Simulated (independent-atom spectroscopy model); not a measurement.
Calculated: angle-resolved photoelectron peak ratio of a uniform film on a substrate, with effective attenuation lengths from TPP-2M inelastic mean free paths (nominal band gaps) corrected for elastic scattering by the single-scattering albedo, Dirac-Hartree-Slater cross sections, magic-angle geometry in the dipole approximation. Angles are from the surface normal. Film Ga₂O₃ (5.72 g/cm³) on MgO (3.58 g/cm³), photon energy 1486.7 eV, peaks Ga 2p3/2 (film) and Mg 1s (substrate).

Attenuation lengths: 0.721 nm for the film peak in the film, 0.460 nm for the substrate peak in the film and 0.545 nm in the substrate.

Question: The model is R = R∞·[1 − exp(−d/(L_f cos θ))]/exp(−d/(L_s cos θ)), with L_f and L_s the lengths of the film and substrate peaks in the film, and R∞ = 1.691 the ratio of the two bulk signals. How thick is the film?

```csv
emission angle (°),film/substrate ratio
0,1.39
10,1.42
20,1.53
30,1.75
40,2.14
45,2.46
50,2.93
55,3.64
```

Answer: d = 0.35 nm. At normal emission 1 − exp(−d/L_f) = 0.384 and exp(−d/L_s) = 0.467, which gives R ≈ 1.39.
